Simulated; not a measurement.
Relaxed MoN (space group P-6m2):

```
MoN
1.0
    5.65991     0.00000     0.00000
   -1.41498     2.45082     0.00000
    2.82996     0.00000     2.80811
Mo N
2 2
Direct
  0.00000   0.00000   0.00000
  0.50000   0.00000   0.00000
  0.08333   0.33333   0.50000
  0.58333   0.33333   0.50000
```

A phonon eigenvector at L = (0.5, 0.0, 0.5) is frozen into this cell: atom i moves by Q times the vector below, so Q is the largest atomic displacement, in Å. The cell is held. (q is in reciprocal vectors of the primitive cell; the cell shown is doubled to hold the pattern.)

```csv
atom,x,y,z
Mo1,0.000,0.000,0.096
Mo2,0.000,0.000,-0.096
N3,-0.866,-0.500,0.000
N4,0.866,0.500,0.000
```

The numbers are results of LDA (plane waves to 420 eV, PAW, scalar-relativistic), not measurements. k mesh 19×19×19 (Γ-centred), Fermi-Dirac smearing 0.05 eV. The energy includes the smearing's −TS. With partly filled bands, energies and forces of such displacements shift with the k mesh and the smearing. MoN is run without spin polarisation. MoN was relaxed with its symmetry unable to fall. This structure of MoN comes from the Materials Project and wasn't matched to a measured cell, so whether it has been observed is unchecked; the measured ambient cells at hand have space group No. 186. The zero of ΔE is the undisplaced structure.

| Q (Å) | ΔE (meV/cell) |
|---|---|
| -0.100 | 152 |
| -0.067 | 67 |
| -0.033 | 17 |
| 0.000 | 0 |
| 0.033 | 17 |
| 0.067 | 67 |
| 0.100 | 152 |

Question: Which DFPT wavenumber at L = (0.5, 0.0, 0.5) belongs to this mode?
(A) 145 cm⁻¹
(B) 524 cm⁻¹
(C) 424 cm⁻¹
(D) 236 cm⁻¹

Answer: B, 524 cm⁻¹. The curvature of the scan gives 522 cm⁻¹

(For displaced atoms, the force is minus the slope of the energy, and its curvature is a force constant, which sets phonon frequencies.)
